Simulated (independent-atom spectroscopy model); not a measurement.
## X-ray reflectivity of Si₃N₄ / SiC

Calculated: specular X-ray reflectivity by Parratt recursion with Névot-Croce roughness and Henke factors; no beam divergence or background; θ is the grazing angle of incidence, not 2θ. Photon energy 8047.8 eV; layers from the top.

```csv
layer,density (g/cm³),thickness (nm),roughness of its top (nm)
Si₃N₄,2.92,4.83,0.94
SiC,3.21,substrate,0.75
```

(θ (°), log₁₀ R): (0.100, -0.01), (0.150, -0.01), (0.200, -0.02), (0.250, -0.05), (0.300, -1.04), (0.350, -1.58), (0.400, -1.98), (0.450, -2.31), (0.500, -2.58), (0.550, -2.81), (0.600, -3.00), (0.650, -3.16), (0.700, -3.32), (0.750, -3.46), (0.800, -3.60), (0.850, -3.75), (0.900, -3.90), (0.950, -4.06), (1.000, -4.23), (1.050, -4.41), (1.100, -4.61), (1.150, -4.81), (1.200, -5.03), (1.250, -5.25), (1.300, -5.47), (1.350, -5.68), (1.400, -5.88), (1.450, -6.04), (1.500, -6.17), (1.550, -6.29), (1.600, -6.40), (1.650, -6.51), (1.700, -6.63), (1.750, -6.76), (1.800, -6.91), (1.850, -7.08), (1.900, -7.27), (1.950, -7.48), (2.000, -7.72), (2.050, -7.99), (2.100, -8.29), (2.150, -8.63)

The reflectivity stays below one half from 0.3° on. Away from its ends the grid shows no minima deeper than 0.02 in log₁₀ R, and log₁₀ R is -8.6 at 2.15°.
